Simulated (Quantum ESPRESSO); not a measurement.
SiPF3O3, a curve over strain

Computed values, not a measurement. The program is pw.x of Quantum ESPRESSO 7.5 (plane-wave density functional theory). The cell is made up: 8 atoms on a quartz lattice with one site empty, with randomly drawn elements, strain and displacements, not relaxed. PseudoDojo standard norm-conserving files (v0.5 for PBE, v0.4.1 for LDA and PBEsol) set the functional; there is no spin polarisation, spin-orbit coupling or dispersion term, and the masses in the input are unused placeholders.

Seven runs add a strain to one cell (along z); the atoms follow the cell and are not relaxed. Stress in the table is positive in tension.

Input of the run at +0.0008:

```
&control calculation='scf', pseudo_dir='./dojo.nc.sr.pbe.v0_5.standard.upf', outdir='./o', disk_io='medium', tprnfor=.true., tstress=.true. /
&system ibrav=0, nat=8, ntyp=4, nbnd=30, ecutwfc=84.00895049, nosym=.true., tot_charge=0,
 occupations='smearing', smearing='fd', degauss=0.0018374661
/
&electrons conv_thr=7.350e-09, electron_maxstep=60, /
ATOMIC_SPECIES
F 1.0 F.upf
O 1.0 O.upf
P 1.0 P.upf
Si 1.0 Si.upf
CELL_PARAMETERS angstrom
5.1427 0.0 0.0
-2.5713 4.4537 0.0
0.0 0.0 5.7109
ATOMIC_POSITIONS angstrom
Si 2.6076 -0.0056 3.8493
P -1.332 2.154 1.909
F 1.4822 1.2309 4.5217
O 3.3687 0.6575 2.7112
O 2.8833 2.5529 0.6542
F 0.3177 1.9292 1.2819
O -1.3201 3.3046 3.1644
F 0.7097 3.8291 5.0931
K_POINTS automatic
5 5 4 1 1 1
```

| added strain | free energy less that of the input shown (eV) | stress xx (GPa) | stress yy (GPa) | stress zz (GPa) | stress xy (GPa) | pressure (GPa) | next band up at Gamma (eV) | iterations |
| --- | --- | --- | --- | --- | --- | --- | --- | --- |
| -0.0168 | -0.1516 | 14.53 | 14.02 | 8.90 | -2.69 | -12.48 | 3.046 | 12 |
| -0.0107 | -0.1045 | 14.78 | 14.25 | 10.09 | -2.64 | -13.04 | 2.990 | 13 |
| +0.0008 | 0.0000 | 15.22 | 14.64 | 12.24 | -2.52 | -14.04 | 2.880 | 13 |
| +0.0039 | 0.0317 | 15.33 | 14.74 | 12.80 | -2.49 | -14.29 | 2.849 | 13 |
| +0.0208 | 0.2280 | 15.85 | 15.19 | 15.70 | -2.33 | -15.58 | 2.677 | 13 |
| +0.0244 | 0.2744 | 15.95 | 15.27 | 16.28 | -2.29 | -15.83 | 2.641 | 13 |

Question: one run is left out of the table, at -0.0065. Estimate its stress zz (GPa).

Answer: 10.89. The whole row:

| added strain | free energy less that of the input shown (eV) | stress xx (GPa) | stress yy (GPa) | stress zz (GPa) | stress xy (GPa) | pressure (GPa) | next band up at Gamma (eV) | iterations |
| --- | --- | --- | --- | --- | --- | --- | --- | --- |
| -0.0065 | -0.0692 | 14.95 | 14.40 | 10.89 | -2.59 | -13.41 | 2.950 | 13 |

A cubic fit gives a slope of stress zz against the added strain of 183 GPa at zero added strain, with the atoms clamped. Across the table the free energy follows the integral of the stress to within 1.5 meV. A rerun of one of the cells at 1437 eV and a 7 x 7 x 6 mesh moved values by no more than 0.003 eV in energy, 0.02 GPa in stress and 0.002 eV/Å in force. The band column is the level of band 25 at Gamma less that of band 24, whose number is half the electron count, rounded up; it comes from a band step after each run.